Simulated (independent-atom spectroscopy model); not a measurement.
**TbFeSi: electron backscattering and penetration**

Material: TbFeSi, density 7.65 g/cm³ (from a DFT-relaxed cell). Monte Carlo simulation with 6000 electron tracks, free-atom Dirac elastic cross sections and the Joy-Luo stopping power; no straggling, secondaries or channelling.

Beam tilt 0° from the normal.

```csv
beam (keV),backscatter coefficient,mean exit energy / beam energy,depth holding 99 % of tracks (nm),median deposition depth (nm),radius holding 90 % of exits (nm)
3,0.36,0.71,69,20,33
7,0.37,0.72,240,70,120
50,0.38,0.73,5400,1600,3000
```

Run: 1.5 s of CPU time on 1 thread of Intel(R) Xeon(R) Processor @ 2.60GHz (shared host), peak memory 0.87 GiB.
